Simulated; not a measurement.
## What DFT gives for Na3PaF8

```xyz
12
Lattice="0.0000 5.4598 0.0000 5.4598 0.0000 0.0000 2.7299 2.7299 -5.4518" Properties=species:S:1:pos:R:3 pbc="T T T"
Pa    0.0000    0.0000    0.0000
Na    2.7299    5.4598   -2.7259
Na    5.4598    2.7299   -2.7259
F     4.0201    4.0201   -4.2241
F     6.8995    4.0201   -4.2241
F     6.8995    6.8995   -4.2241
F     4.0201    6.8995   -4.2241
F     1.2902    4.1696   -1.2278
F     4.1696    4.1696   -1.2278
F     4.1696    1.2902   -1.2278
F     1.2902    1.2902   -1.2278
Na    2.7299    2.7299    0.0000
```

Level: LDA, no spin polarisation; 420 eV; 5×5×5 Γ-centred mesh; fermi-dirac occupations (width 0.1 eV); the program, fixed geometry.

(1) Give the Bader charges.

(2) Which atom feels the largest force, and which way?

(3) Is it stable against the elements?

(4) What do density and ELF say about some of the short contacts?

(5) What is the band gap?

(6) What does the stress say?

(7) Which orbitals make up the band edges?

Origin: a database entry at a rescaled volume.

Answers

(1) Bader charges in e: Na +0.90, Pa +3.15, F -0.73. In the mean Pa gives up most and F takes most.

(2) The largest is on F4 (and as large on other atoms): 0.39 eV/Å, components (-0.18, -0.18, 0.30). It makes 83° with the line to a nearest neighbour, Pa1 at 2.20 Å.

(3) -3.53 eV an atom against the elements' usual phases (free molecules for gases, crystals otherwise, with no correction for O₂ or N₂), so it is bound against them; other compounds may still compete. Relaxing would lower it.

(4) Pa–F at 2.20 Å: least valence density 0.69 e/Å³ and ELF 0.28 there. F–Na at 2.38 Å: least valence density 0.11 e/Å³ and ELF 0.01 there, a closed-shell (ionic or weak) contact. F–F at 2.46 Å: least valence density 0.18 e/Å³ and ELF 0.06 there, a closed-shell (ionic or weak) contact. These are pseudo-fields; inside the PAW spheres they differ from the all-electron ones.

(5) The gap is 4.43 eV, direct at the points sampled. A semilocal functional usually gives too small a gap.

(6) The pressure is -3.9 GPa (compression positive), so with the atoms held at these fractions the cell would first shrink. The principal stresses -4.8, -4.8, -2.0 GPa differ, so its shape would change too.

(7) Within 0.7 eV of the edges, the states project mainly on F p (97 %) below the gap and on Pa f (90 %) above it.

Time and hardware: the run behind this (12 atoms in its input) took 84 s (wall time) on one thread (processor not recorded). The program was a development build.
